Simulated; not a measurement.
KNbO$_{3}$:
```
CELL_PARAMETERS angstrom
      3.97535     0.00000     0.00000
      0.00000     3.97535     0.00000
      0.00000     0.00000     4.10736
ATOMIC_POSITIONS crystal
  Nb 0.50000 0.50000 0.45237
  K  0.00000 0.00000 0.93524
  O  0.50000 0.50000 0.90161
  O  0.50000 0.00000 0.40839
  O  0.00000 0.50000 0.40839
```

This is the r²SCAN-relaxed structure.

Task: All from plane-wave PAW r²SCAN, unless another level is named. Give the formation energy from the elements (no fitted shifts).

Result: -265 kJ/mol-atom.

Task: Next, the conduction-band minimum?

Result: at Γ.

Task: Predict the weight of the conduction-edge state by species (Voronoi cells).

Result: Nb 74 %, O 25 %.

Task: What about the weight of the valence-edge state by species (Voronoi cells)?

Result: O 99 %.

Space group P4mm. This is a known high-temperature phase of the composition, computed here at zero pressure and temperature. The r²SCAN relaxation kept the symmetry of its start. At this level the phase is dynamically unstable (imaginary phonons). The run is not spin-polarised. The references are the lowest solids computed at this level, not always the standard phases (solids in place of the gases). Scalar-relativistic: spin–orbit coupling is off unless named, which matters more the heavier the elements.

Potentials: the later of the program's two PAW sets.
